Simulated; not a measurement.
MnN4Si2:
```
CELL_PARAMETERS angstrom
      2.91306     0.00000     0.00000
      0.00000     5.02386     0.00000
      0.00000     0.00000    40.00000
ATOMIC_POSITIONS crystal
  N  0.50000 0.16980 0.58300
  Si 0.00000 0.33601 0.57011
  N  0.00000 0.33396 0.52645
  Mn 0.00000 0.00000 0.50000
  N  0.50000 0.16604 0.47355
  Si 0.50000 0.16399 0.42989
  N  0.00000 0.33020 0.41700
  N  0.00000 0.66980 0.58300
  Si 0.50000 0.83601 0.57011
  N  0.50000 0.83396 0.52645
  Mn 0.50000 0.50000 0.50000
  N  0.00000 0.66604 0.47355
  Si 0.00000 0.66399 0.42989
  N  0.50000 0.83020 0.41700
```
The run is spin-polarised; directions of the spins, atom by atom: 0 0 0 ↑ 0 0 0 0 0 0 ↓ 0 0 0.
Free-standing layer in the xy plane with vacuum along z and no interaction between images.

Relaxed with PBE.

Question: All from plane-wave PAW PBE, unless another level is named. Give the electron affinity (Kohn–Sham).

Answer: 5.15 eV.

Question: What about the electron effective mass, in the valley at Y?

Answer: 0.22 along x, 17 along y (mₑ).

Question: What about the ionisation potential (Kohn–Sham)?

Answer: 5.90 eV.

Space group C2/m (MA2Z4 (octahedral core, outer Z over the far inner Z)-type). The layer was typed in or built on a layer type; whether it exists free-standing was not checked. The PBE relaxation kept the symmetry of its start, as lowered by the spin order; whether a distortion lowers the energy is not shown. Spin order of the final state: antiferromagnetic, chosen from 3 collinear starts compared on coarse meshes (ties went to the first, and starts can fall back to one state), not a proven ground state. No Hubbard U is applied. Point labels and valley counts follow the cell and symmetry of the run, lower than the named group.

Potentials: the later of the program's two PAW sets.

Edges and masses are those of Kohn–Sham bands, whose gap is no quasiparticle gap.
